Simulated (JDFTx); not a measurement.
```json
{
 "surface": "CdAu(001), Au outermost, slab composition Cd4Au4",
 "bulk": "CdAu, Pmma, lattice of mp-1404 (not re-optimised)",
 "slab": "8 atoms in 8 planes, 1x1, 8.4 Å between the outermost planes",
 "in-plane cell": "3.035 × 4.777 Å, 14.50 Å²",
 "cell_height": "24.5 Å",
 "sampling": "8×4×1 k mesh, Fermi smearing 0.01 Ha, no spin polarisation"
}
```

Whether this polymorph is the ambient one wasn't checked.

Profiles through the double layer of this slab, charged, in linear PCM (GLSSA13), water, 2 M NaF; PBE, GBRV ultrasoft potentials, plane waves to 20/100 Ha, a modified build of JDFTx. z is the height above the outermost atoms, φ the plane-averaged electrostatic potential energy of an electron (zero in the bulk liquid), ρ_b the bound charge of solvent and ions, s the cavity shape function (0 in the solid, 1 in the liquid).

```
z (Å)  n (e/Å³)     s  φ (eV)  ρ_b (10⁻³ e/Å³)
-----  --------  ----  ------  ---------------
0.81     0.2776  0.00  -2.290             0.00
1.26     0.0757  0.00  -1.078            -0.10
1.72     0.0222  0.00  -0.154            -1.03
2.17     0.0068  0.06   0.017             2.75
2.63     0.0021  0.61   0.011             2.47
3.08     0.0007  0.98   0.009             0.81
3.53     0.0002  1.00   0.008             0.27
3.99     0.0001  1.00   0.006             0.09
4.44     0.0000  1.00   0.005             0.04
4.89     0.0000  1.00   0.004             0.01
5.35     0.0000  1.00   0.003             0.01
5.80     0.0000  1.00   0.003             0.00
6.26     0.0000  1.00   0.002             0.00
6.71     0.0000  1.00   0.002             0.00
7.16     0.0000  1.00   0.001             0.00
7.62     0.0000  1.00   0.001             0.00
```

Task: Is the electrode positively or negatively charged, and roughly by how much?

Result: Negatively: σ = -3.9 μC/cm² per face. The liquid's bound charge is of the opposite sign overall, and far from the surface φ decays with the screening length (2.1 Å).
